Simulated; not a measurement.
The relaxed structure here is a generated cell of ZrRu: the first start was made by placing the elements on the sites of a structure type, and the end was not matched to a known phase here, so it may be hypothetical.

A relaxed structure of ZrRu. Space group Pmmm (No. 47). Method: PBEsol (plane waves to 420 eV, PAW, scalar-relativistic).

```cif
data_RuZr
_chemical_formula_sum 'Zr1 Ru1'
_space_group_name_H-M_alt 'P 1'
_space_group_IT_number 1
_cell_length_a 2.79238
_cell_length_b 3.12982
_cell_length_c 4.17131
_cell_angle_alpha 90.000
_cell_angle_beta 90.000
_cell_angle_gamma 90.000
loop_
_space_group_symop_operation_xyz
  'x, y, z'
loop_
_atom_site_label
_atom_site_type_symbol
_atom_site_fract_x
_atom_site_fract_y
_atom_site_fract_z
_atom_site_occupancy
Zr1 Zr 0.00000 0.50000 0.50000 1
Ru1 Ru 0.00000 0.00000 0.00000 1
```

```yaml
volume_per_atom: 18.23 Å³
density: 8.76 g/cm³
band_gap: no gap (metallic)
Density of states at the Fermi level: about 0.84 states/eV/atom (0.05 eV Fermi–Dirac broadening, 17×15×11 k-mesh)
shortest_distances: Ru–Zr 2.61 Å; Zr–Zr 2.79 Å; Ru–Ru 2.79 Å
k-mesh: 17×15×11
```

Band energies at high-symmetry points (eV from the Fermi level; labels of this space group; no spin-orbit coupling), from −5 eV up to 1.8 eV:

| point | energies |
|---|---|
| Γ | -4.86 -3.59 -3.01 -0.96 -0.48 0.53 |
| X | -4.01 -3.85 -3.66 -2.55 -1.65 -0.14 |
| S | -3.35 -2.94 -2.37 -1.26 -1.17 -0.14 0.71 0.82 1.36 |
| Y | -3.20 -2.31 -2.08 -1.77 -0.89 -0.69 -0.17 0.08 |
| Z | -4.08 -3.63 -2.98 -1.52 -1.14 -1.08 -0.05 0.63 1.34 |
| U | -3.16 -2.59 -2.50 -1.26 -0.91 -0.76 -0.45 1.43 |
| R | -4.65 -4.46 -3.15 -3.09 1.02 1.29 |
| T | -4.03 -3.75 -2.92 -1.37 -0.59 -0.52 0.96 1.21 1.28 |

No spin polarisation in the result.

The run could not lose the symmetry of its start: the end is stationary, and may be a saddle point rather than a minimum.
